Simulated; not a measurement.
# Computed properties of ZnSnO₃

ZnSnO3:
```xyz
10
Lattice="2.6324 1.5198 4.6763 -2.6324 1.5198 4.6763 0.0000 -3.0396 4.6763" Properties=species:S:1:pos:R:3 pbc="T T T"
Zn     0.0000     0.0000    10.0513
Zn     0.0000     0.0000     3.0369
Sn     0.0000     0.0000    14.0131
Sn     0.0000     0.0000     6.9986
O     -1.0341     1.4540     6.0141
O      1.7762     0.1686     6.0141
O     -0.7421    -1.6226     6.0141
O      0.8561    -1.3512     8.3522
O      0.7421     1.4170     8.3522
O     -1.5982    -0.0658     8.3522
```

Space group R3c (No. 161); conventional cell a = 5.265 Å, b = 5.265 Å, c = 14.029 Å, α = 90.00°, β = 90.00°, γ = 120.00°.

Method: the unnamed program at the HSE06 level (PAW). The cell and atoms are relaxed at this level. Other levels are named where they apply.

### Cell and energy

```yaml
volume_per_atom: 11.22 Å³
density: 6.87 g/cm³
```

### Electronic structure

```yaml
band_gap: 3.19 eV (direct)
valence_band_maximum: at Γ
conduction_band_minimum: at Γ
Gap with spin–orbit coupling: 3.19 eV (at the special points and the edges found without it)
```

### Mechanics

```yaml
Bulk modulus (Birch–Murnaghan fit): 192 GPa
Pressure derivative B′: 4.5
```

### Charges

```yaml
bader_charges: Zn +1.37, Sn +2.60, O -1.32 e
```

Symmetry was held in the HSE06 relaxation. The hybrid was solved on a coarse mesh, the path and, where they were found, the r²SCAN edge points; its band edges are the extreme levels among these. Scalar-relativistic: spin–orbit coupling is off unless named, which matters more the heavier the elements.

Potentials: the later of the program's two PAW sets.
